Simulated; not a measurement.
CdTe:
```
CELL_PARAMETERS angstrom
     12.13039     0.00000     0.00000
      0.00000     4.27498     0.00000
      0.00000     0.00000     4.27567
ATOMIC_POSITIONS crystal
  Cd 0.12501 0.25000 0.24988
  Cd 0.37499 0.75000 0.74988
  Cd 0.87499 0.75000 0.75012
  Cd 0.62501 0.25000 0.25012
  Te 0.87501 0.25000 0.25008
  Te 0.62499 0.75000 0.75008
  Te 0.12499 0.75000 0.74992
  Te 0.37501 0.25000 0.24992
```

Relaxed with r²SCAN+D4. Special points in fractions of this cell's reciprocal vectors: Γ (0.000, 0.000, 0.000); X (0.500, 0.000, 0.000); S (0.500, 0.500, 0.000); Y (0.000, 0.500, 0.000); Z (0.000, 0.000, 0.500); U (0.500, 0.000, 0.500); R (0.500, 0.500, 0.500); T (0.000, 0.500, 0.500).

Q: List the band energies nearest the Fermi level at these points for plane-wave PAW r²SCAN+D4 with spin–orbit coupling.

A: In eV from the Fermi level; about four levels below and three above (degenerate sets whole), none deeper than 8.9 eV; points with the same levels are listed once.

```json
[
 {"k": "Γ", "below": "-0.31 -0.31 -0.30 -0.30", "above": "0.98 0.98 1.78 1.78 1.78 1.78"},
 {"k": "X", "below": "-0.31 -0.31 -0.31 -0.31", "above": "2.58 2.58 2.58 2.58"},
 {"k": "S", "below": "-0.19 -0.19 -0.19 -0.19 -0.19 -0.19 -0.19 -0.19", "above": "3.33 3.33 3.33 3.33 3.33 3.33 3.33 3.33"},
 {"k": "Y", "below": "-0.29 -0.29 -0.29 -0.29", "above": "0.13 0.13 0.13 0.13"},
 {"k": "U", "below": "-0.18 -0.18 -0.18 -0.18 -0.18 -0.18 -0.18 -0.18", "above": "3.33 3.33 3.33 3.33 3.33 3.33 3.33 3.33"},
 {"k": "R", "below": "-2.66 -2.66 -2.66 -2.66 -2.66 -2.66 -2.66 -2.66", "above": "0.63 0.63 0.63 0.63 0.63 0.63 0.63 0.63"},
 {"k": "T", "below": "-1.06 -1.06 -1.06 -1.06", "above": "2.56 2.56 2.56 2.56"}
]
```

Space group I4/mmm (nearly rock salt). The start of the workflow was typed in or built on a structure type; the Crystallography Open Database files this formula in space group No. 225, but the cells were not matched. It is not the phase usual at ambient conditions (space group No. 216). The cell lies within 0.08 Å of space group Fm-3m (rock salt), so the lower symmetry may be a remainder of the relaxation. The r²SCAN+D4 relaxation kept the symmetry of its start; whether a distortion lowers the energy is not shown. Point labels and valley counts follow the cell and symmetry of the run, lower than the named group.

Potentials: the later of the program's two PAW sets.
